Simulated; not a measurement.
ScRu₃ and its competing phases

Level of theory: DFT PBE, scalar-relativistic, plane waves, PAW. All cells share a 420 eV cutoff and Γ-centred k meshes spaced at most about 0.3 Å⁻¹ (about 0.25 or finer for metals, 2π included). No spin polarisation.

Energies over the elements count from the elements' standard structures at the same level, with no fitted energy shifts.

Temperature and zero-point effects are left out.

The competitors are the elements and 5 reference phases of this chemical system (from databases or known types: Sc11Ru4, Sc5Ru3, ScRu, ScRu2, ScRu3), relaxed at the same level; other known phases may be missing.

The candidate was reached from: Nb3Tl type (Pm-3n).

```yaml
crystal:
  lattice:
    - [4.98923, 0.00000, 0.00000]
    - [0.00000, 4.98923, 0.00000]
    - [0.00000, 0.00000, 4.98923]
  atoms:
    - { symbol: Sc, position: [0.00000, 0.00000, 0.00000] }
    - { symbol: Sc, position: [0.50000, 0.50000, 0.50000] }
    - { symbol: Ru, position: [0.00000, 0.50000, 0.25000] }
    - { symbol: Ru, position: [0.00000, 0.50000, 0.75000] }
    - { symbol: Ru, position: [0.25000, 0.00000, 0.50000] }
    - { symbol: Ru, position: [0.75000, 0.00000, 0.50000] }
    - { symbol: Ru, position: [0.50000, 0.75000, 0.00000] }
    - { symbol: Ru, position: [0.50000, 0.25000, 0.00000] }
```

Task: Is it stable, and against what?

Result: Not stable. Its formation energy is 0.176 eV/atom. The lowest competing mixture at this composition is this:

```json
{"phase": "Ru", "space group": "-", "source": "element", "share of atoms": "0.2500", "ΔE_f (eV/atom)": "0.000"}
{"phase": "ScRu2", "space group": "P6_3/mmc (No. 194)", "source": "Materials Project", "share of atoms": "0.7500", "ΔE_f (eV/atom)": "-0.374"}
```

The mixture lies at -0.280 eV/atom, and the candidate lies 0.46 eV/atom above it. The candidate matches no cell in the subsets of the Crystallography Open Database and the Materials Project at hand. The margin is far too high for a likely synthesis. Shaken at random and relaxed again it fell by 162 meV/atom, so it probably isn't a firm minimum. It has the A15 type.
